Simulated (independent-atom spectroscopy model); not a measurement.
**X-ray reflectivity of Rh / Si**

Model calculation of the specular X-ray reflectivity by Parratt recursion with Névot-Croce roughness and Henke factors; no beam divergence or background; θ is the grazing angle of incidence, not 2θ. Photon energy 10000 eV; layers from the top.

```tsv
layer	density (g/cm³)	thickness (nm)	roughness of its top (nm)
Rh	12.4	2.71	0.82
Si	2.33	substrate	0.76
```

| θ (°) | log₁₀ R |
| --- | --- |
| 0.1 | -0.02 |
| 0.15 | -0.03 |
| 0.2 | -0.22 |
| 0.25 | -0.42 |
| 0.3 | -0.60 |
| 0.35 | -0.76 |
| 0.4 | -0.93 |
| 0.45 | -1.09 |
| 0.5 | -1.25 |
| 0.55 | -1.42 |
| 0.6 | -1.59 |
| 0.65 | -1.77 |
| 0.7 | -1.96 |
| 0.75 | -2.15 |
| 0.8 | -2.35 |
| 0.85 | -2.56 |
| 0.9 | -2.78 |
| 0.95 | -3.02 |
| 1 | -3.27 |
| 1.05 | -3.54 |
| 1.1 | -3.84 |
| 1.15 | -4.18 |
| 1.2 | -4.57 |
| 1.25 | -5.04 |
| 1.3 | -5.70 |
| 1.35 | -7.00 |
| 1.4 | -6.69 |
| 1.45 | -6.08 |
| 1.5 | -5.86 |
| 1.55 | -5.79 |
| 1.6 | -5.79 |
| 1.65 | -5.84 |
| 1.7 | -5.92 |
| 1.75 | -6.03 |
| 1.8 | -6.16 |
| 1.85 | -6.31 |
| 1.9 | -6.48 |
| 1.95 | -6.67 |
| 2 | -6.87 |
| 2.05 | -7.09 |

The reflectivity stays below one half from 0.25° on. Away from its ends the grid shows 1 minimum deeper than 0.02 in log₁₀ R, and log₁₀ R is -7.1 at 2.05°.
